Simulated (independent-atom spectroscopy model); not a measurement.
Angle-resolved photoemission from 3 nm HfN on InP

Calculated: angle-resolved photoelectron peak ratio of a uniform film on a substrate, with effective attenuation lengths from TPP-2M inelastic mean free paths (nominal band gaps) corrected for elastic scattering by the single-scattering albedo, Dirac-Hartree-Slater cross sections, magic-angle geometry in the dipole approximation. Angles are from the surface normal. Film HfN (12.79 g/cm³) on InP (4.81 g/cm³), photon energy 1486.7 eV, peaks Hf 4d5/2 (film) and In 3d5/2 (substrate).

Attenuation lengths: 1.51 nm for the film peak in the film, 1.29 nm for the substrate peak in the film and 1.98 nm in the substrate.

The ratio is R = R∞·[1 − exp(−d/(L_f cos θ))]/exp(−d/(L_s cos θ)), with L_f and L_s the first two lengths and R∞ = 1.038 the ratio of the bulk signals, which holds the third.

```
emission angle (°)  film/substrate ratio
                 0                  9.23
                10                  9.61
                20                  10.9
                30                  13.8
                40                  20.2
                45                  26.4
                50                  37.3
                55                  58.6
```
